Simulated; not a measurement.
AlPt:
```xyz
8
Lattice="4.8776 0.0000 0.0000 0.0000 4.8776 0.0000 0.0000 0.0000 4.8776" Properties=species:S:1:pos:R:3 pbc="T T T"
Al     4.1173     4.1173     4.1173
Al     3.1991     0.7603     1.6785
Al     1.6785     3.1991     0.7603
Al     0.7603     1.6785     3.1991
Pt     0.7557     0.7557     0.7557
Pt     1.6831     4.1219     3.1945
Pt     3.1945     1.6831     4.1219
Pt     4.1219     3.1945     1.6831
```

Relaxed with r²SCAN. Special points in fractions of this cell's reciprocal vectors: Γ (0.000, 0.000, 0.000); X (0.000, 0.500, 0.000); M (0.500, 0.500, 0.000); R (0.500, 0.500, 0.500); X1 (0.500, 0.000, 0.000).

List the band energies nearest the Fermi level at these points for the unnamed program at the r²SCAN with spin–orbit coupling level (PAW).

In eV from the Fermi level; about four levels below and three above (degenerate sets whole), none deeper than 8.9 eV; points with the same levels are listed once.

```tsv
k	below	above
Γ	-0.15 -0.15 -0.15 -0.15	4.39 4.39 4.39 4.39
X	-0.89 -0.89 -0.58 -0.58	1.25 1.25 1.37 1.37
M	-2.18 -2.18 -2.18 -2.18	0.28 0.28 0.28 0.28
R	-0.72 -0.72 -0.72 -0.72 -0.72 -0.72	6.77 6.77 7.06 7.06 7.06 7.06 7.06 7.06
```

Space group P2_13. The first step of the workflow began from a Materials Project structure, measured or hypothetical; the Crystallography Open Database copy checked does not list it. This is the ordered FeSi (B20) structure type, which has no inversion centre. Whether it is the stable phase at ambient conditions was not checked. Symmetry was held in the r²SCAN relaxation; its stability against distortions is not shown here. No spin polarisation was allowed.

Potentials: the earlier of the program's two PAW sets.
